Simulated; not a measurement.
A starting guess for ReW:

```xyz
2
Lattice="3.2668 0.0000 0.0000 0.0000 3.2668 0.0000 0.0000 0.0000 3.2668" Properties=species:S:1:pos:R:3 pbc="T T T"
W      0.0000     0.0000     0.0000
Re     1.6334     1.6334     1.6334
```

**Question.** What pressure does PBEsol in a plane-wave PAW code find here?

**Answer.** -36.3 GPa.

**Question.** Cell and atoms are relaxed under the start's symmetry. What changes?

**Answer.** The volume shrinks by 13.0 % and the energy changes by -293 meV/atom; space group Pm-3m. Structure at the end of this first relaxation, on a coarse k-mesh:
```xyz
2
Lattice="3.1183 0.0000 0.0000 0.0000 3.1183 0.0000 0.0000 0.0000 3.1183" Properties=species:S:1:pos:R:3 pbc="T T T"
W      0.0000     0.0000     0.0000
Re     1.5592     1.5592     1.5592
```

A made-up cell: these elements were put on the sites of a structure type; neither database checked (COD, Materials Project) lists it. Whether it is the stable phase at ambient conditions was not checked. Symmetry was held in the PBEsol relaxation; its stability against distortions is not shown here. The run is not spin-polarised. Scalar-relativistic: spin–orbit coupling is off unless named, which matters more the heavier the elements.

Potentials: the later of the program's two PAW sets.
